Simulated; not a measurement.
This is a relaxation of cell and atoms with a PAW code on AlIn2N3 placed in the structure of SrCu2O3 (space group No. 65); the level of theory is r2SCAN+rVV10. The starting cell comes from a relaxation with PBEsol.

```yaml
crystal:
  lattice:
    - [2.7436894321, -5.2341028314, 0.0]
    - [2.7436894321, 5.2341028314, 0.0]
    - [0.0, 0.0, 3.0253530853]
  atoms:
    - { symbol: Al, position: [0.0, 0.0, 0.5] }
    - { symbol: In, position: [0.6848540058, 0.3151459942, 0.0] }
    - { symbol: In, position: [0.3151459942, 0.6848540058, 0.0] }
    - { symbol: "N", position: [0.1211200127, 0.8788799873, 0.0] }
    - { symbol: "N", position: [0.8788799873, 0.1211200127, 0.0] }
    - { symbol: "N", position: [0.5, 0.5, 0.0] }
kpoints:
  mp_grid: { grid: [6, 6, 8] }
hamiltonian:
  xc: r2scan
  dispersion: rvv10
scf:
  occupations: { method: fermi_dirac, width: 0.03 }
relax:
  f_tol: 0.01
  cell: {}
  max_steps: 120
```

The trajectory has 7 recorded frames, each with positions in Å and forces in eV/Å. The last, and any step after a large change of cell, is solved on a basis re-selected at its cell; pressure is positive in compression.

Step 1: energy 0.0 meV/atom from step 1, largest force component 0.180 eV/Å, pressure -0.13 GPa
```xyz
6
Lattice="2.7437 -5.2341 0.0000 2.7437 5.2341 0.0000 0.0000 0.0000 3.0254" Properties=species:S:1:pos:R:3:forces:R:3 pbc="T T T"
Al    0.0000    0.0000    1.5127    0.0000    0.0000    0.0000
In    2.7437   -1.9351    0.0000    0.0000    0.1797    0.0000
In    2.7437    1.9351    0.0000    0.0000   -0.1797    0.0000
N     2.7437    3.9662    0.0000    0.0000   -0.0834    0.0000
N     2.7437   -3.9662    0.0000    0.0000    0.0834    0.0000
N     2.7437    0.0000    0.0000    0.0000    0.0000    0.0000
```

Step 2: energy -1.1 meV/atom from step 1, largest force component 0.111 eV/Å, pressure -0.79 GPa
```xyz
6
Lattice="2.7914 -5.2305 0.0000 2.7914 5.2305 0.0000 0.0000 0.0000 3.0175" Properties=species:S:1:pos:R:3:forces:R:3 pbc="T T T"
Al    0.0000    0.0000    1.5088    0.0000    0.0000    0.0000
In    2.7914   -1.9274    0.0000    0.0000   -0.1107    0.0000
In    2.7914    1.9274    0.0000    0.0000    0.1107    0.0000
N     2.7914    3.9569    0.0000    0.0000    0.0133    0.0000
N     2.7914   -3.9569    0.0000    0.0000   -0.0133    0.0000
N     2.7914    0.0000    0.0000    0.0000    0.0000    0.0000
```

Question: Estimate where the relaxation ends.

Answer:
Step 3: energy -1.7 meV/atom from step 1, largest force component 0.086 eV/Å, pressure -0.53 GPa
```xyz
6
Lattice="2.8038 -5.2143 0.0000 2.8038 5.2143 0.0000 0.0000 0.0000 3.0236" Properties=species:S:1:pos:R:3:forces:R:3 pbc="T T T"
Al    0.0000    0.0000    1.5118    0.0000    0.0000    0.0000
In    2.8038   -1.9237    0.0000    0.0000   -0.0859    0.0000
In    2.8038    1.9237    0.0000    0.0000    0.0859    0.0000
N     2.8038    3.9456    0.0000    0.0000    0.0574    0.0000
N     2.8038   -3.9456    0.0000    0.0000   -0.0574    0.0000
N     2.8038    0.0000    0.0000    0.0000    0.0000    0.0000
```

Step 4: energy -2.2 meV/atom from step 1, largest force component 0.102 eV/Å, pressure -0.10 GPa
```xyz
6
Lattice="2.8340 -5.1886 0.0000 2.8340 5.1886 0.0000 0.0000 0.0000 3.0261" Properties=species:S:1:pos:R:3:forces:R:3 pbc="T T T"
Al    0.0000    0.0000    1.5131    0.0000    0.0000    0.0000
In    2.8340   -1.9205    0.0000    0.0000    0.0044    0.0000
In    2.8340    1.9205    0.0000    0.0000   -0.0044    0.0000
N     2.8340    3.9301    0.0000    0.0000    0.1025    0.0000
N     2.8340   -3.9301    0.0000    0.0000   -0.1025    0.0000
N     2.8340    0.0000    0.0000    0.0000    0.0000    0.0000
```

Step 5: energy -2.4 meV/atom from step 1, largest force component 0.020 eV/Å, pressure +0.24 GPa
```xyz
6
Lattice="2.8468 -5.1812 0.0000 2.8468 5.1812 0.0000 0.0000 0.0000 3.0188" Properties=species:S:1:pos:R:3:forces:R:3 pbc="T T T"
Al    0.0000    0.0000    1.5094    0.0000    0.0000    0.0000
In    2.8468   -1.9203    0.0000    0.0000   -0.0204    0.0000
In    2.8468    1.9203    0.0000    0.0000    0.0204    0.0000
N     2.8468    3.9297    0.0000    0.0000   -0.0059    0.0000
N     2.8468   -3.9297    0.0000    0.0000    0.0059    0.0000
N     2.8468    0.0000    0.0000    0.0000    0.0000    0.0000
```

Step 6: energy -2.4 meV/atom from step 1, largest force component 0.008 eV/Å, pressure +0.01 GPa
```xyz
6
Lattice="2.8504 -5.1832 0.0000 2.8504 5.1832 0.0000 0.0000 0.0000 3.0208" Properties=species:S:1:pos:R:3:forces:R:3 pbc="T T T"
Al    0.0000    0.0000    1.5104    0.0000    0.0000    0.0000
In    2.8504   -1.9220    0.0000    0.0000    0.0081    0.0000
In    2.8504    1.9220    0.0000    0.0000   -0.0081    0.0000
N     2.8504    3.9316    0.0000    0.0000    0.0024    0.0000
N     2.8504   -3.9316    0.0000    0.0000   -0.0024    0.0000
N     2.8504    0.0000    0.0000    0.0000    0.0000    0.0000
```

Step 7: energy -2.5 meV/atom from step 1, largest force component 0.008 eV/Å, pressure +0.02 GPa
```xyz
6
Lattice="2.8504 -5.1832 0.0000 2.8504 5.1832 0.0000 0.0000 0.0000 3.0208" Properties=species:S:1:pos:R:3:forces:R:3 pbc="T T T"
Al    0.0000    0.0000    1.5104    0.0000    0.0000    0.0000
In    2.8504   -1.9220    0.0000    0.0000    0.0080    0.0000
In    2.8504    1.9220    0.0000    0.0000   -0.0080    0.0000
N     2.8504    3.9316    0.0000    0.0000    0.0022    0.0000
N     2.8504   -3.9316    0.0000    0.0000   -0.0022    0.0000
N     2.8504    0.0000    0.0000    0.0000    0.0000    0.0000
```

The walk took 6 steps and changed the volume by +2.7 %. The last SCF, on a fresh basis, lies 2.5 meV an atom below the first. Final cell: it is orthorhombic, Cmmm (No. 65); a = 5.701 Å, b = 10.366 Å, c = 3.021 Å in the conventional setting, 14.88 Å³ an atom. Al is surrounded by 4 N at 1.96 Å; In is surrounded by 2 N at 1.92–2.01 Å and 2 In at 3.02 Å; N is surrounded by 2 Al at 1.96 Å and 1 In at 2.01 Å; N is surrounded by 2 In at 1.92 Å.

Command: `dft run input.yaml --threads 2 --pin off --max-ram 2211MiB --backend cpu --events-out ev --progress --plain --runs-dir out`. Wall time 110 s on 2 threads of Arm Neoverse V1, with other jobs on the host; peak host memory 0.78 GiB.

(Calculated; spin-unpolarised; the phase may be known or hypothetical.)

Overlapping bands make a metal at that level, for which these meshes are coarse; small forces, stresses and energy differences are uncertain. A small overlap in a semilocal functional can be an artefact that a hybrid or GW lifts.
